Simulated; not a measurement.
A relaxed structure of Si₂W. Method: PBE (plane waves to 420 eV, PAW, scalar-relativistic).

```
CELL_PARAMETERS angstrom
     -3.09404     3.09404     2.67333
      3.09404    -3.09404     2.67333
      3.09404     3.09404    -2.67333
ATOMIC_POSITIONS crystal
  W  0.75000 0.25000 0.50000
  W  0.25000 0.75000 0.50000
  Si 0.70337 0.29663 0.00000
  Si 0.29663 0.70337 0.00000
  Si 0.70337 0.70337 0.40674
  Si 0.29663 0.29663 0.59326
```

Question: Determine the symmetry and give the standard cell with its independent sites.

Answer: Space group I4/mmm (No. 139); a = b = 6.188 Å, c = 5.347 Å, α = β = γ = 90.00°

```json
[
 {"atom": "W", "site": "4d", "symmetry": "-4m2", "x": "0.0000", "y": "0.5000", "z": "0.2500"},
 {"atom": "Si", "site": "8h", "symmetry": "m.2m", "x": "0.2966", "y": "0.2966", "z": "0.0000"}
]
```

Question: Give the shortest distances between elements (the closest pairs, up to four, under 3.6 Å).

Answer: Si–Si 2.52 Å; Si–W 2.60 Å; W–W 2.67 Å.

| Property | Result |
|---|---|
| Volume per atom | 17.06 Å³ |
| Band gap | zero (metallic) |
| Density of states at the Fermi level | about 0.36 states/eV/atom (0.05 eV Fermi–Dirac broadening, 12×12×12 k-mesh) |

The run was made without spin polarisation.

The run could not lose the symmetry of its start.

It was reached from a disturbed copy of a P4/nmm (No. 129) cell, against which it lies -0.10 eV/atom.

The first start was generated by placing the elements on the sites of a structure type. The cell is hypothetical: measured WSi₂ has the same space group, I4/mmm (No. 139), but is of the MoSi₂ type, with the atoms on other sites.
